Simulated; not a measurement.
Here is the system:

CdGaO₃:
```xyz
5
Lattice="3.3965 0.0000 0.0000 0.0000 3.3965 0.0000 0.0000 0.0000 5.0549" Properties=species:S:1:pos:R:3 pbc="T T T"
Ga     1.6983     1.6983     3.1767
Cd     0.0000     0.0000     0.7292
O      0.0000     1.6983     2.3552
O      1.6983     0.0000     2.3552
O      1.6983     1.6983     4.9825
```

This is the LDA-relaxed structure.

### Question
All from LDA (plane waves, PAW), unless another level is named. Predict the highest zone-centre frequency.

### Answer
677 cm^-1.

### Question
Give the bulk modulus (Birch–Murnaghan fit).

### Answer
132 GPa.

Space group P4mm. The start of the workflow was typed in or built on a structure type; neither database checked (COD, Materials Project) lists it. Whether it is the stable phase at ambient conditions was not checked. Symmetry was held in the LDA relaxation; whether a distortion lowers the energy is not shown. The cell has an odd number of electrons and was run without spin polarisation; no magnetic state was tried. As this level gives no gap, phonon frequencies hold no LO–TO term and depend on the k-mesh and smearing (Fermi–Dirac, 0.1 eV here).

Potentials: the earlier of the program's two PAW sets. The files were generated under PBE; for other functionals the program regenerates the frozen cores, and for LDA and PBEsol the local potential too.
